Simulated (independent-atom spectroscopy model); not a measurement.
## X-ray fluorescence of HoB₄Os

Material: HoB₄Os, density 10.798 g/cm³ (from a DFT-relaxed cell). Calculated with the Sherman equation for a thick sample under monochromatic light: primary fluorescence only, ideal detector. Only a fixed set of main lines is modelled (Kα, Kβ; from Sc Lℓ, Lη, Lα, Lβ1-4,6,15, Lγ1-3; from Gd Mα and Mβ, which are rough), and Siegbahn partners within 80 eV are merged at their weighted mean. Lines under 1 keV or 0.3 % are left out.

Conditions: 17.479 keV photons, incidence 60°, take-off 40° from the surface.

```csv
energy (keV),assignment,relative intensity,depth (μm)
1.348,"Ho Mα1,2",0.57,0.33
1.909,"Os Mα1,2",1.6,0.28
1.977,Os Mβ,0.51,0.26
5.943,Ho Lℓ,1.1,1.7
6.716,"Ho Lα1,2",31.7,2.2
6.790,Ho Lη,0.53,2.2
7.471,Ho Lβ4,4.8,2.7
7.526,Ho Lβ1,24.7,2.7
7.635,Ho Lβ6,0.41,2.8
7.653,Ho Lβ3,7.0,2.8
7.822,Os Lℓ,5.4,2.9
7.910,"Ho Lβ2,15",7.3,3.0
8.757,Ho Lγ1,4.1,2.5
8.904,"Os Lα1,2",100.0,2.6
9.072,"Ho Lγ2,3",2.4,2.3
9.336,Os Lη,1.5,2.4
10.176,Os Lβ4,7.2,2.7
10.217,Os Lβ6,1.2,2.7
10.354,Os Lβ1,64.6,2.7
10.511,Os Lβ3,9.3,2.8
10.596,"Os Lβ2,15",20.0,2.9
12.096,Os Lγ1,12.7,2.8
12.466,"Os Lγ2,3",4.1,2.6
```

The depth is the 1/e sampling depth of each line in this geometry.

No peak is listed for B: its lines are not excited, lie outside the range or fall under the cut.
